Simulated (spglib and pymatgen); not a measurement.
P$_{2}$O$_{5}$: a form to analyse

Space group Pnma (No. 62); a = 9.192 Å, b = 4.890 Å, c = 7.207 Å, α = β = γ = 90.00°

```csv
atom,site,symmetry,x,y,z
P,4c,.m.,0.2454,0.2500,0.7147
P,4c,.m.,0.4016,0.2500,0.3502
O,4c,.m.,0.2212,0.7500,0.0008
O,4c,.m.,0.1355,0.7500,0.3446
O,4c,.m.,0.0523,0.2500,0.0896
O,8d,1,0.3610,0.0015,0.2236
```

**Question.** Treat the ions as point charges P +5, O -2: what are the Madelung potentials and the lattice sum per formula unit?

**Answer.** Ewald energy -455.37 eV per P2O5 (-43937 kJ/mol). Potentials: P (4c at 0.245, 0.250, 0.715) -58.66 V, P (4c at 0.402, 0.250, 0.350) -57.67 V, O (4c at 0.221, 0.750, 0.001) 36.82 V, O (4c at 0.136, 0.750, 0.345) 26.84 V, O (4c at 0.052, 0.250, 0.090) 30.72 V, O (8d) 35.08 V (zero of potential: the cell average). This is the point-charge term alone, without repulsion, polarisation or covalency.

The structure is the DFT-relaxed one (GGA, GGA+U or r2SCAN) of Materials Project entry mp-2173. Analysis: spglib and pymatgen, 0.01 Å.
